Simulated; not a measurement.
# What DFT gives for TaH

```
Ta H
1.0
     2.87717    0.00000    0.00000
     0.00000    2.87717    0.00000
     0.00000    0.00000    2.87717
Ta H
1 1
Direct
  0.50000 0.50000 0.50000
  0.00000 0.00000 0.00000
```

The numbers come from plane-wave PAW DFT: r2SCAN, no spin polarisation, 500 eV, 12×12×12 Γ-centred k points, fermi-dirac occupations (width 0.1 eV). Nothing was relaxed.

What happens at the Fermi level?

It is a metal, with about 0.89 states/eV a cell as the mean within 0.25 eV of the Fermi level, mostly Ta d (87 %).

Is the cell too large or too small?

The pressure is -17.3 GPa (compression positive), so with the atoms held at these fractions the cell would first shrink.

Which element gives electrons and which takes them?

Bader charges in e: Ta +0.45, H -0.45. In the mean Ta gives up most and H takes most.

What do density and ELF say about some of the short contacts?

Ta–H at 2.49 Å: least valence density 0.19 e/Å³ and ELF 0.17 there. Ta–Ta at 2.88 Å: least valence density 0.36 e/Å³ and ELF 0.52 there. H–H at 2.88 Å: least valence density 0.16 e/Å³ and ELF 0.41 there. Both are smooth PAW fields, read partly inside the augmentation spheres.

Origin: a known structure type with other elements, at an estimated volume, so it need not be a known compound. Caveats: atoms or cell far from equilibrium.

The run behind this (2 atoms in its input) needed 15 s on one thread (processor not recorded). The program was a development build.
